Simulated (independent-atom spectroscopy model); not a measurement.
## X-ray reflectivity of CoSi₂ / SiC

Simulated: specular X-ray reflectivity by Parratt recursion with Névot-Croce roughness and Henke factors; no beam divergence or background; θ is the grazing angle of incidence, not 2θ. Photon energy 8047.8 eV; layers from the top.

```tsv
layer	density (g/cm³)	thickness (nm)	roughness of its top (nm)
CoSi₂	4.39	3.05	0.96
SiC	3.21	substrate	0.62
```

(θ (°), log₁₀ R): (0.100, -0.02), (0.150, -0.04), (0.200, -0.05), (0.250, -0.10), (0.300, -0.95), (0.350, -1.37), (0.400, -1.66), (0.450, -1.90), (0.500, -2.11), (0.550, -2.30), (0.600, -2.47), (0.650, -2.64), (0.700, -2.81), (0.750, -2.98), (0.800, -3.15), (0.850, -3.32), (0.900, -3.49), (0.950, -3.67), (1.000, -3.86), (1.050, -4.05), (1.100, -4.26), (1.150, -4.48), (1.200, -4.71), (1.250, -4.97), (1.300, -5.25), (1.350, -5.56), (1.400, -5.91), (1.450, -6.33), (1.500, -6.82), (1.550, -7.23), (1.600, -7.16), (1.650, -6.96), (1.700, -6.83), (1.750, -6.77), (1.800, -6.75), (1.850, -6.77), (1.900, -6.81), (1.950, -6.88), (2.000, -6.96), (2.050, -7.06)

The reflectivity stays below one half from 0.3° on. Away from its ends the grid shows 1 minimum deeper than 0.02 in log₁₀ R, and log₁₀ R is -7.1 at 2.05°.
